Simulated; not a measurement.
**PaCl$_{4}$ in the program, settings compared**

Input:

```yaml
crystal:
  lattice:
    - [-4.253646, 4.253646, 3.835705]
    - [4.253646, -4.253646, 3.835705]
    - [4.253646, 4.253646, -3.835705]
  atoms:
    - { symbol: Cl, position: [0.361, 0.804, 0.557] }
    - { symbol: Cl, position: [0.804, 0.747, 0.443] }
    - { symbol: Cl, position: [0.747, 0.804, 0.943] }
    - { symbol: Cl, position: [0.804, 0.361, 0.057] }
    - { symbol: Cl, position: [0.639, 0.196, 0.443] }
    - { symbol: Cl, position: [0.196, 0.639, 0.943] }
    - { symbol: Cl, position: [0.253, 0.196, 0.057] }
    - { symbol: Cl, position: [0.196, 0.253, 0.557] }
    - { symbol: Pa, position: [0.125, 0.875, 0.25] }
    - { symbol: Pa, position: [0.875, 0.125, 0.75] }
  symmetry: { tolerance: 0.0003 }
kpoints:
  mp_grid: { grid: [3, 3, 3], shift: [0, 0, 0] }
magnetization:
  spin_polarized: false
scf:
  occupations: { method: fermi_dirac }
hamiltonian:
  pseudopotentials: { kind: paw }
  xc: pbe
basis:
  ecutwfc: 420
output:
  forces: true
  stress: true
  eigenvalues: true
  write_density: true
  write_potential: true
  elf: true
  volumetric_format: npy
```

The command:

```bash
dft run input.yaml --threads 1 --pin off --max-ram 2560MiB --backend cpu --events-out ev --progress --plain --runs-dir out
```

Origin of the cell: a known structure type with other elements, at an estimated volume, so it need not be a known compound.

The smearing width isn't typed, so it takes its default of 0.1 eV.

Output of this run (shortened):

```
band count auto-derived: 59 (N_el = 82.0; filled up to band 41; 51 by the electrons, moments and atoms)
Pseudopotentials: kind: paw
Pseudopotential: Cl, paw, valence charge 7, recommended cutoff 420 eV (normal), Cl.paw
Pseudopotential: Pa, paw, valence charge 13, recommended cutoff 420 eV (normal), Pa.paw
Functional definition: PBE
  exchange = pbe_x(kappa = kappa, mu = beta*pi^2/3)
  correlation = pbe_c(beta = beta)
Crystal: 10 atoms, lattice volume = 277.605 Å³
Basis set: ecut = 420 eV, 5409 PW (Γ), exchange–correlation on 96×96×96 points (8 copies of the dense FFT grid, shifted against one another)
Bands: 59, of which v1, the nominal top of the filled ones, is band 41 counted from 1 (40 counted from 0)
Symmetry: 16 space group operations
Space group: I41/amd (ITA 141), of the structure as read, at distance tolerance 2.0e-3 Å
[… 5 lines left out …]
Initial density: superposition of atomic densities (neutral atoms: chi_scale 0, normalization atom), corrected by the library's trained network
Functional: x = pbe(κ = 0.804, μ = 0.219515), c = pbe(β = 0.066725)
SCF iter   1: F=—  HF=-35950.217750 eV  Δρ=2.90e-3  dr2=8.18e-3
SCF iter   2: F=—  HF=-35950.231986 eV  Δρ=8.54e-4  dr2=1.30e-3
SCF iter   3: F=—  HF=-35950.232774 eV  Δρ=1.10e-3  dr2=2.48e-3
SCF iter   4: F=—  HF=-35950.231980 eV  Δρ=2.37e-4  dr2=2.10e-4
SCF iter   5: F=—  HF=-35950.231975 eV  Δρ=1.33e-4  dr2=5.92e-5
SCF iter   6: F=—  HF=-35950.232228 eV  Δρ=5.41e-5  dr2=1.31e-5
SCF iter   7: F=—  HF=-35950.232226 eV  Δρ=1.91e-5  dr2=1.23e-6
SCF iter   8: F=-35950.232226 eV  HF=-35950.232226 eV  Δρ=5.37e-6  dr2=4.03e-8
SCF 1 converged in 8 iterations: F = -35950.232226 eV  dr2 = 4.03e-8
SCF converged after 8 iterations
Free energy (F): -35950.232226 eV
Harris-Foulkes:  -35950.232226 eV  (|F-HF|=1.56e-8)
Internal energy: -35949.646255 eV  (E = F + TS)
E sigma→0 (E₀):  -35949.939240 eV
Entropy (-TS):   -0.585971 eV (-58.597 meV/atom)
Fermi energy:    6.435997 eV
--- Per-component energies (eV) ---
  E_band       = -350.295223
  E_kinetic    = 1776.422071
  E_local      = -3646.828131  (includes V_loc(G=0)·N_el)
  E_nonlocal   = 624.333906
  E_hartree    = 1204.073045
  E_xc         = -1319.671890
  E_vxc        = -1322.551022  (∫ρ·V_xc dr)
  E_paw        = -30204.726411  (= ΣΔE_a)
  E_vpaw       = -189.826328  (= ΣTr[D̂ρ^β])
  E_aug_tail   = 0.000730  (compensation charges beyond the density's cutoff)
  E_ewald      = -4383.249574
  E_smearing   = -0.585971  (= −TS)
  Σ components = -35950.232226   (vs F -35950.232226, Δ=0.00e0)
--- Forces (eV/Å), atoms counted from 1 ---
  atom   1  Cl     0.000000     0.193372    -0.021951
  atom   2  Cl    -0.193372     0.000000    -0.021951
  atom   3  Cl     0.000000    -0.193372    -0.021951
[… 2 lines left out …]
  atom   6  Cl    -0.193372     0.000000     0.021951
  atom   7  Cl     0.000000     0.193372     0.021951
  atom   8  Cl     0.193372    -0.000000     0.021951
  atom   9  Pa     0.000000     0.000000     0.000000
  atom  10  Pa     0.000000     0.000000     0.000000
  max |Σ_I F_I| component: 5.55e-17 eV/Å
--- Stress (GPa, compression-positive) ---
       -0.316001      -0.000000       0.000000
       -0.000000      -0.316001       0.000000
       -0.000000       0.000000       0.000909
  P = ⅓ Tr σ = -0.2104 GPa (-2.104 kbar)
```

The same input was run again with these changes:

1. `hamiltonian.xc` pbe → r2scan; `scf.lower_state_search` default → light
2. `kpoints.mp_grid.grid` [3, 3, 3] → [4, 4, 4]; `crystal.symmetry` { tolerance: 0.0003 } → { detect: false }; `scf.lower_state_search` default → "off"
3. `hamiltonian.xc` pbe → r2scan; `scf.mixing.algorithm` default → anderson; `scf.mixing.beta` default → 0.2; `scf.mixing.ndim` default → 4; `scf.eigensolver.kind` default → davidson
4. `crystal.atoms[0].symbol` Cl → Xx; `scf.max_iter` default → 60

| run | end | SCF iterations | P (GPa) | max force component (eV/Å) | moment (μB) | ΔE(σ→0) (meV/atom) |
| --- | --- | --- | --- | --- | --- | --- |
| base | converged | 8 | -0.21 | 0.193 | – | 0 |
| 1 | converged | 13 | -0.90 | 0.193 | – | – |
| 2 | converged | 9 | -0.21 | 0.193 | – | -0.02 |
| 3 | converged | 18 | -0.90 | 0.193 | – | – |
| 4 | input refused | 0 | – | – | – | – |

Energies are compared only where functional, datasets, charge and starting cell are the same.


Run 1: the cutoff lies below the datasets' advice.
Run 3: the cutoff lies below the datasets' advice.

Time of the base run: 4.9 s of wall time on 1 CPU thread(s) of a shared host, from the program's own first density.
